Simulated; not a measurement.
**Profile along the Ge–Ge line in Ge (diamond)**

Ge (diamond), conventional cell a = 5.700 Å, b = 5.700 Å, c = 5.700 Å, α = 90.00°, β = 90.00°, γ = 90.00°. The calculation uses the primitive cell of 2 atoms, to which meshes and values per cell refer.

Fields along a shortest Ge–Ge line of a {110} plane (2.47 Å), from Ge to Ge, interpolated on the slice's grid (step about 0.3 Å). Calculation: PBE-D3(BJ) (plane waves to 420 eV, PAW, scalar-relativistic). k mesh 10×10×10. Inside the PAW spheres the values are not all-electron values, and peaks at nuclei hang on which shells count as valence. Ge was relaxed with its symmetry unable to fall. The relaxation of Ge began in C2/m and ended in this group.

| distance from Ge (Å) | valence electron density (e/Å³) | electron localisation function |
|---|---|---|
| 0.00 | 56.13 | x |
| 0.12 | 46.96 | x |
| 0.25 | 27.88 | x |
| 0.37 | 12.42 | x |
| 0.49 | 4.77 | x |
| 0.62 | 1.97 | 0.26 |
| 0.74 | 1.03 | 0.38 |
| 0.86 | 0.70 | 0.49 |
| 0.99 | 0.56 | 0.60 |
| 1.11 | 0.51 | 0.71 |
| 1.24 | 0.49 | 0.75 |
| 1.36 | 0.51 | 0.71 |
| 1.48 | 0.56 | 0.60 |
| 1.61 | 0.70 | 0.49 |
| 1.73 | 1.03 | 0.38 |
| 1.85 | 1.97 | 0.25 |
| 1.98 | 4.79 | x |
| 2.10 | 12.46 | x |
| 2.22 | 27.93 | x |
| 2.35 | 47.11 | x |
| 2.47 | 56.48 | x |

x: too close to a nucleus for the ELF to mean much.

Density on the Ge–Ge line (2.47 Å) at its midpoint: 0.49 e/Å³. ELF at that point: 0.8. ELF maximum in the middle third of the Ge–Ge line: 0.75, 1.2 Å from Ge.
